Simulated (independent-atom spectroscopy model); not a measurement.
Simulated for a thin foil from relativistic binary-encounter-Bethe cross sections with tabulated yields, Coster-Kronig feeding and branching; no absorption or detector response. Only a fixed set of main lines is modelled (Kα, Kβ; from Sc Lℓ, Lη, Lα, Lβ1-4,6,15, Lγ1-3; from Gd Mα and Mβ, which are rough), and Siegbahn partners within 80 eV are merged at their weighted mean. Lines under 0.5 % are left out. Conditions: 120 keV beam, spectrum up to 20 keV.

Question: Which composition gives this spectrum?

```tsv
energy (keV)	relative intensity
2.422	91.9
2.525	46.8
3.954	3.9
4.331	1.2
4.465	100.0
4.827	44.4
4.897	17.4
4.994	0.87
5.157	15.8
5.531	7.2
5.804	4.0
9.419	2.6
10.731	5.0
10.839	44.0
12.480	0.65
12.691	2.1
12.976	9.5
13.024	16.5
13.211	2.3
15.248	3.4
15.582	0.55
15.709	0.65
```

In this model the signal per atom, relative to the largest, is 1.00 for the peak at 2.422, 0.544 for the peak at 4.465.

A. Ba₂Bi
B. Ba₂Bi₃
C. BaBi₅
D. Ba₄Bi₃

Answer: A. Assignments: 2.422 Bi Mα1,2, 2.525 Bi Mβ, 3.954 Ba Lℓ, 4.331 Ba Lη, 4.465 Ba Lα1,2, 4.827 Ba Lβ1, 4.897 Ba Lβ3,4, 4.994 Ba Lβ6, 5.157 Ba Lβ2,15, 5.531 Ba Lγ1, 5.804 Ba Lγ2,3, 9.419 Bi Lℓ, 10.731 Bi Lα2, 10.839 Bi Lα1, 12.480 Bi Lβ6, 12.691 Bi Lβ4, 12.976 Bi Lβ2,15, 13.024 Bi Lβ1, 13.211 Bi Lβ3, 15.248 Bi Lγ1, 15.582 Bi Lγ2, 15.709 Bi Lγ3. Intensity over signal per atom gives Bi 91.9/1.00 ≈ 92, Ba 100.0/0.544 ≈ 180, in the ratio 1 : 2.
